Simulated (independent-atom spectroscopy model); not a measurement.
## Angle-resolved photoemission from 7.3 nm Cr on Si

Model calculation of the angle-resolved photoelectron peak ratio of a uniform film on a substrate, with effective attenuation lengths from TPP-2M inelastic mean free paths (nominal band gaps) corrected for elastic scattering by the single-scattering albedo, Dirac-Hartree-Slater cross sections, magic-angle geometry in the dipole approximation. Angles are from the surface normal. Film Cr (6.75 g/cm³) on Si (2.33 g/cm³), photon energy 9251.7 eV, peaks Cr 1s (film) and Si 1s (substrate).

Attenuation lengths: 4.00 nm for the film peak in the film, 8.29 nm for the substrate peak in the film and 12.1 nm in the substrate.

The ratio is R = R∞·[1 − exp(−d/(L_f cos θ))]/exp(−d/(L_s cos θ)), with L_f and L_s the first two lengths and R∞ = 3.772 the ratio of the bulk signals, which holds the third.

```tsv
emission angle (°)	film/substrate ratio
0	7.63
10	7.77
20	8.24
30	9.15
40	10.8
45	12.1
50	14.0
55	16.8
```
